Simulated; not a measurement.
Theory: DFT PBE, scalar-relativistic, plane waves, PAW. Settings: cutoff 420 eV, Γ-centred meshes spaced at most about 0.3 Å⁻¹, and about 0.25 Å⁻¹ or finer for metals (2π included), Gaussian smearing. No spin polarisation.

The zero of energy is the elements' standard structures at the same level; no fitted shifts are applied.

All energies are static (0 K, no zero-point motion). The reference form of C is held partly by dispersion forces, which this level lacks.

The competitors are the elements and 10 reference phases of this chemical system (from databases or known types, among them Ti2C, Ti3C2, Ti8C5, TiC, Zr10C9, ZrC, ZrTi, ZrTi2), relaxed at the same level; other known phases may be missing.

**Question.** Propose a crystal containing Zr, Ti and C that lies within 0.1 eV/atom of the hull of database phases or under it, and is metallic.

**Answer.** ZrTi3C4, space group Cmmm (No. 65), at -0.782 eV/atom against the elements, with no gap on its mesh. Zr has 6 C at 2.27 Å, 10 Ti at 3.14 Å and 2 Zr at 3.14 Å; Ti on a site of symmetry mmm is surrounded by 6 C at 2.17 Å, 2 Zr at 3.14 Å and 10 Ti at 3.14 Å; Ti on a site of symmetry 2/m is surrounded by 6 C at 2.22 Å, 8 Ti at 3.14 Å and 4 Zr at 3.14 Å; C on a site of symmetry m2m is surrounded by 5 Ti at 2.17–2.22 Å and 1 Zr at 2.27 Å; 1 more site not described.

Space group Cmmm (No. 65). a = 6.273 Å, b = 8.867 Å, c = 3.143 Å, α = 90.00°, β = 90.00°, γ = 90.00°
```
atom  site  symmetry       x       y       z
  Zr    2b       mmm  0.5000  0.0000  0.0000
  Ti    2a       mmm  0.0000  0.0000  0.0000
  Ti    4f     ..2/m  0.2500  0.2500  0.5000
   C    4i       m2m  0.5000  0.7444  0.0000
   C    4h       2mm  0.7614  0.0000  0.5000
```

The lowest competing mixture:

```
phase      space group         source  share of atoms  ΔE_f (eV/atom)
  TiC  Fm-3m (No. 225)  textbook type          0.7500          -0.831
  ZrC  Fm-3m (No. 225)  textbook type          0.2500          -0.858
```

The candidate lies 56 meV/atom above it (55 meV/atom from unrounded values). The candidate matches no cell in the subsets of the Crystallography Open Database and the Materials Project at hand. It is metastable at best. Whether it is a true minimum wasn't tested by phonons. Other answers may fit too; this one was computed.
